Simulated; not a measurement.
NbO:
```xyz
6
Lattice="4.2171 0.0000 0.0000 0.0000 4.2171 0.0000 0.0000 0.0000 4.2171" Properties=species:S:1:pos:R:3 pbc="T T T"
Nb     2.1085     0.0000     2.1085
Nb     0.0000     2.1085     2.1085
Nb     2.1085     2.1085     0.0000
O      0.0000     2.1085     0.0000
O      2.1085     0.0000     0.0000
O      0.0000     0.0000     2.1085
```

Relaxed with r²SCAN. Special points in fractions of this cell's reciprocal vectors: Γ (0.000, 0.000, 0.000); X (0.000, 0.500, 0.000); M (0.500, 0.500, 0.000); R (0.500, 0.500, 0.500).

### Question
List the band energies nearest the Fermi level at these points for plane-wave PAW r²SCAN.

### Answer
In eV from the Fermi level; about four levels below and three above (degenerate sets whole), none deeper than 8.9 eV; points with the same levels are listed once.

| k | below | above |
|---|---|---|
| Γ | -5.18 -5.18 -5.18 -3.74 -3.74 -3.74 | 0.35 0.35 0.35 |
| X | -3.28 -1.06 -1.06 -0.57 | 0.19 0.19 0.34 |
| M | -2.40 -2.36 -1.64 -1.64 | 0.79 0.79 1.05 |
| R | -5.12 -5.12 -2.60 -2.60 -2.60 | 0.69 2.05 2.35 2.35 2.35 |

Space group Pm-3m. The first step of the workflow began from a Materials Project structure, measured or hypothetical; the Crystallography Open Database files this formula in space group No. 221, but the cells were not matched. Whether it is the stable phase at ambient conditions was not checked. The cell was relaxed with r²SCAN under the symmetry of its start; its stability against distortions is not shown here. The run is not spin-polarised. With an odd number of electrons in the cell and no spin polarisation, the count alone makes it a metal. Scalar-relativistic: spin–orbit coupling is off unless named, which matters more the heavier the elements.

Potentials: the later of the program's two PAW sets.
